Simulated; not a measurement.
Li2Te:
```cif
data_Li8Te4
_chemical_formula_sum 'Li8 Te4'
_space_group_name_H-M_alt 'Fm-3m'
_space_group_IT_number 225
_space_group_name_Hall '-F 4 2 3'
_cell_length_a 6.44432
_cell_length_b 6.44432
_cell_length_c 6.44432
_cell_angle_alpha 90.000
_cell_angle_beta 90.000
_cell_angle_gamma 90.000
loop_
_atom_site_label
_atom_site_type_symbol
_atom_site_symmetry_multiplicity
_atom_site_Wyckoff_symbol
_atom_site_fract_x
_atom_site_fract_y
_atom_site_fract_z
_atom_site_occupancy
Li1 Li 8 c 0.25000 0.25000 0.25000 1
Te1 Te 4 a 0.00000 0.00000 0.00000 1
```
(The calculation used a cell of 3 atoms; values per cell refer to that cell.)

Relaxed with PBEsol. Independent-particle spectrum: no excitons, no local fields, no scissors shift; 0.1 eV broadening; ε₁ of the summed bands alone.

Task: Tabulate the dielectric function from the unnamed program at the PBEsol level (PAW).

Result: 

| E (eV) | ε₁ xx | ε₂ xx |
|---|---|---|
| 0.0 | 5.65 | 0.00 |
| 0.5 | 5.69 | 0.00 |
| 1.0 | 5.83 | 0.00 |
| 1.5 | 6.07 | 0.00 |
| 2.0 | 6.46 | 0.00 |
| 2.5 | 7.10 | 0.00 |
| 3.0 | 8.27 | 0.00 |
| 3.5 | 10.21 | 0.86 |
| 4.0 | 13.62 | 3.77 |
| 4.5 | 15.82 | 11.02 |
| 5.0 | 1.73 | 21.55 |
| 5.5 | -4.25 | 13.44 |
| 6.0 | -3.75 | 8.67 |
| 6.5 | -4.33 | 5.62 |
| 7.0 | -3.41 | 4.23 |
| 7.5 | -3.08 | 2.86 |
| 8.0 | -2.40 | 2.36 |
| 8.5 | -2.10 | 1.85 |
| 9.0 | -1.75 | 1.34 |
| 9.5 | -1.41 | 1.06 |
| 10.0 | -1.12 | 0.85 |
| 10.5 | -0.86 | 0.65 |
| 11.0 | -0.59 | 0.56 |
| 11.5 | -0.40 | 0.51 |
| 12.0 | -0.24 | 0.50 |

Task: From ε at 4.1 eV (xx: 13.88 + 4.80i), find n, k, the normal reflectivity and the absorption coefficient.

Result: n = 3.78, k = 0.635, R = 35 %, α = 2kE/ħc = 260000 cm⁻¹.

With all bands, ε∞ without local fields is 5.71. DFPT, with local fields, gives 5.07.

The cell was relaxed with PBEsol under the symmetry of its start; of distortions, only those at the zone centre were tested. Spin–orbit coupling is left out wherever it is not named.

Potentials: the later of the program's two PAW sets.
